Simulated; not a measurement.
LiH (rock salt, Fm-3m) at seven volumes, r²SCAN (plane waves, PAW), scaled uniformly. One row is withheld.

| V (Å³/atom) | P (GPa) | gap on the k-mesh (eV) |
|---|---|---|
| 7.310 | 3.99 | 3.56 |
| 7.551 | ? | ? |
| 7.792 | 1.16 | 3.61 |
| 8.033 | 0.00 | 3.63 |
| 8.274 | -1.02 | 3.65 |
| 8.515 | -1.91 | 3.66 |
| 8.756 | -2.70 | 3.68 |

**Question.** Fit the shown pressures and predict the withheld one.

**Answer.** P = (3/2)B₀(x^(7/2) − x^(5/2))[1 + (3/4)(B′ − 4)(x − 1)] with x = (V₀/V)^(2/3). Least squares on the six rows gives V₀ = 8.033 Å³/atom, B₀ = 36.2 GPa, B′ = 3.34. At V = 7.551, x = 1.0421 and P = 2.48 GPa. The run itself gave 2.48 GPa.

**Question.** Do the same for the gap.

**Answer.** A parabola in y = ln(V/V₀) gives E_g = 3.63 + (0.6)y + (-1)y² eV; at y = -0.0619 that is 3.59 eV. The run gave 3.59 eV.

The cell was relaxed with r²SCAN under the symmetry of its start; phonons on a q-mesh show no instability.

Potentials: the later of the program's two PAW sets.
